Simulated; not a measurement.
Monolayer Ru (flat triangular-type, P6/mmm in the vacuum cell, 1 atoms) is relaxed with plane-wave PAW r²SCAN+D4. What in-plane lattice constant results?

a = 2.552 Å.

Electronic character: metallic. Work function: 5.38 eV. Magnetic order: ferromagnetic. Net moment: 1.68 μB per atom.

The layer was typed in or built on a layer type; whether it exists free-standing was not checked. It is flat by the symmetry kept. Symmetry was held in the r²SCAN+D4 relaxation; its stability against distortions is not shown here. Magnetic state: ferromagnetic, chosen from 2 collinear starts compared on coarse meshes (ties went to the first, and starts can fall back to one state), not a proven ground state. Other orbital occupations within this spin state were not tried. The pairwise dispersion correction was not fitted to metals.

Potentials: the later of the program's two PAW sets.
